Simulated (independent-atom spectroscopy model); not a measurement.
## Photoelectron survey of HoF₃

Material: HoF₃, density 7.646 g/cm³ (from a cell in the Crystallography Open Database). Simulated survey. Each area is atoms × Dirac-Hartree-Slater cross section × dipole angular factor (unpolarised light) × TPP-2M mean free path, with flat transmission and tabulated elemental binding energies, so there are no chemical shifts. The TPP-2M gap parameter is set to 0, which shortens the paths if the solid is an insulator. Listed are full shells bound by more than 14 eV, with kinetic energy above 150 eV and area above 1 % of the strongest (a doublet is listed only if both partners pass the cuts on binding and kinetic energy, and then whole if its stronger partner passes 1 %); Auger lines and the 2s levels of N, O and F are left out, and shallow levels are bands in real solids.

Conditions: photon energy 1486.7 eV, 54.7° between source and analyser.

```tsv
binding energy (eV)	assignment	relative intensity
24.1	Ho 5p3/2	5.1
30.8	Ho 5p1/2	2.5
49.3	Ho 5s	2.6
160.0	Ho 4d	100.0
308.2	Ho 4p3/2	32.9
343.5	Ho 4p1/2	14.4
432.4	Ho 4s	11.6
685.4	F 1s	76.2
```
